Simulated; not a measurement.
Input:

MgSe:
```cif
data_MgSe
_chemical_formula_sum 'Se1 Mg1'
_space_group_name_H-M_alt 'P 1'
_space_group_IT_number 1
_cell_length_a 4.19817
_cell_length_b 4.19817
_cell_length_c 4.19817
_cell_angle_alpha 60.000
_cell_angle_beta 60.000
_cell_angle_gamma 60.000
loop_
_space_group_symop_operation_xyz
  'x, y, z'
loop_
_atom_site_label
_atom_site_type_symbol
_atom_site_fract_x
_atom_site_fract_y
_atom_site_fract_z
_atom_site_occupancy
Se1 Se 0.75000 0.75000 0.75000 1
Mg1 Mg 0.00000 0.00000 0.00000 1
```

This is the PBEsol-relaxed structure.

### Question
All from DFT-PBEsol with PAW potentials, unless another level is named. Estimate the hole effective mass, band 3 of 3 at the edge.

### Answer
0.22 along [100], 0.19 along [110], 0.18 along [111] (mₑ).

### Question
What about the formation energy from the elements (no fitted shifts)?

### Answer
-1.21 eV/atom.

### Question
Next, the weight of the conduction-edge state by species (Voronoi cells)?

### Answer
Mg 61 %, Se 39 %.

Space group F-43m (zinc blende). The cell is a constructed one: a structure type filled with these elements; the Crystallography Open Database copy checked does not list it. COD files the formula under space group No. 225, so this cell is another polymorph or a model. Its standing as an ambient phase is unchecked. The cell was relaxed with PBEsol under the symmetry of its start; its stability against distortions is not shown here. The references are the lowest solids computed at this level, not always the standard phases. Spin–orbit coupling is left out wherever it is not named.

Potentials: the later of the program's two PAW sets.

Edges and masses are those of Kohn–Sham bands, whose gap is no quasiparticle gap.
